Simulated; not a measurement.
VO$_{2}$:
```xyz
12
Lattice="4.7415 0.0000 0.0000 0.0000 4.7415 0.0000 0.0000 0.0000 4.7415" Properties=species:S:1:pos:R:3 pbc="T T T"
V      0.0000     2.3707     2.3707
V      2.3707     2.3707     0.0000
V      2.3707     0.0000     2.3707
V      0.0000     0.0000     0.0000
O      1.6377     0.7331     4.0084
O      3.1038     4.0084     0.7331
O      0.7331     4.0084     1.6377
O      4.0084     0.7331     3.1038
O      4.0084     1.6377     0.7331
O      0.7331     3.1038     4.0084
O      3.1038     3.1038     3.1038
O      1.6377     1.6377     1.6377
```
The run is spin-polarised; directions of the spins, atom by atom: ↑ ↑ ↑ ↑ 0 0 0 0 0 0 0 0.

Relaxed with PBEsol. Special points in fractions of this cell's reciprocal vectors: Γ (0.000, 0.000, 0.000); X (0.000, 0.500, 0.000); M (0.500, 0.500, 0.000); R (0.500, 0.500, 0.500); X1 (0.500, 0.000, 0.000).

Q: List the band energies nearest the Fermi level at these points for PBEsol (plane waves, PAW).

A: In eV from the Fermi level; about four levels below and three above (degenerate sets whole), none deeper than 8.9 eV; points with the same levels are listed once.

```csv
k,below,above
Γ ↑,-0.29 -0.29 -0.11 -0.11 -0.11,0.12 1.39 1.39 1.39
X ↑,-1.40 -1.40 -0.14 -0.14,0.09 0.09 0.21 0.21
M ↑,-0.09 -0.09 -0.09 -0.09,0.37 0.37 0.37 0.37
R ↑,-0.20 -0.20 -0.20 -0.20,1.65 1.65 1.65 1.65
Γ ↓,-2.05 -1.19 -1.19 -1.19,0.65 0.65 0.65
X ↓,-2.04 -2.04 -1.51 -1.51,1.11 1.11 1.24 1.24
M ↓,-2.17 -2.17 -2.17 -2.17,1.03 1.03 1.03 1.03
R ↓,-2.71 -2.71 -2.71 -2.71,0.30 0.30 0.30 0.30
```

Space group Pa-3. The start of the workflow was typed in or built on a structure type; neither database checked (COD, Materials Project) lists it. COD files the formula under space group No. 10, 12, 14, 136. Whether it is the stable phase at ambient conditions was not checked. The cell was relaxed with PBEsol under the symmetry of its start; its stability against distortions is not shown here. Spin order of the final state: ferromagnetic, chosen from 2 collinear starts compared on coarse meshes (ties went to the first, and starts can fall back to one state), not a proven ground state. The volume moved by -25 % from the start of the relaxation. No Hubbard U is applied. The compound may be a true metal, but semilocal functionals without U, or a wrong spin order, can also close a gap.

Potentials: the earlier of the program's two PAW sets. The files were generated under PBE; for other functionals the program regenerates the frozen cores, and for LDA and PBEsol the local potential too.
